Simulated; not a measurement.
RuW (Cmcm), relaxed with PBE (plane waves, PAW): a = 2.818 Å, b = 9.860 Å, c = 4.403 Å, α = β = γ = 90.00°.

ΔH_f (eV/atom): 0.18

Problem. The same phase is relaxed and computed with r²SCAN in the same code. What are the cell and these values now?

Solution. a = 2.807 Å, b = 9.775 Å, c = 4.391 Å, α = β = γ = 90.00°.

- ΔH_f (eV/atom): 0.20

Typed or built starts, not in the databases checked: RuW, Cmcm (W on 4c, Ru on 4c). All cells were relaxed under the symmetry of their starts (and spin orders); stability against distortions was not tested throughout. Named crystals with no word on spin ran without spin polarisation. Spin–orbit coupling is left out wherever it is not named.

Potentials: the earlier of the program's two PAW sets. The files were generated under PBE; for other functionals the program regenerates the frozen cores, and for LDA and PBEsol the local potential too.

The program is a plane-wave DFT code.

Formation energies count from the lowest solids of the elements computed at the same level, not from gases.
